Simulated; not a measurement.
Property card for ZnInO$_{3}$

Level of theory: DFT PBE, scalar-relativistic, plane waves, PAW.

Plane waves to 420 eV, a k mesh through Γ of 10×10×10 on the computed 5-atom cell and Gaussian smearing (0.10 eV); collinear spin from starting moments 0.0 0.0 0.0 0.0 0.8 μB.

The structure is relaxed at this level of theory with its symmetry kept, and needn't be the ground state of this composition.

```
Zn In O
1.0
     4.26573    0.00000    0.00000
     0.00000    4.26573    0.00000
     0.00000    0.00000    4.33117
Zn In O
1 1 3
Direct
  0.50000 0.50000 0.50000
  0.00000 0.00000 0.50000
  0.00000 0.50000 0.50000
  0.50000 0.00000 0.50000
  0.00000 0.00000 0.00000
```

* Space group: P4/mmm (No. 123)
* Volume per atom: 106.4 bohr³
* Formation energy from the elements' standard states (uncorrected): -0.743 eV/atom
* Kohn–Sham band gap: none (metal)
* Density of states at the Fermi level: 6.9 states/eV per cell
* Orbital (Löwdin) character within 0.5 eV of the Fermi level: O 2p 96 %
* Bader charge by site (e): Zn (1 in the cell) 1.24, In (1 in the cell) 1.91, O (2 in the cell) -1.18, O (1 in the cell) -0.79
* Total moment: 1.00 μB per cell
* Moment by site (μB): O3 0.09, O4 0.09, O5 0.74

Only this magnetic start was tried.

Another cell of ZnInO3 relaxed alike, in P6_3/mmc, lies 0.40 eV/atom lower, so this cell isn't the stable form at this level.

The cell was found from a structure generator's guess, not taken from experiment. Löwdin shares on free-atom orbitals overweight diffuse shells.

Cost: 3 of the runs behind this (inputs of 5 to 10 atoms) needed 32 to 78 s of wall time each, on one thread of AMD EPYC 9R45 (Zen 5). Launch command: `dft run input.yaml --threads 1 --pin off --max-ram 2560MiB --backend cpu --events-out ev --progress --plain --runs-dir out`. The hosts were shared with other jobs. The program was a development build.
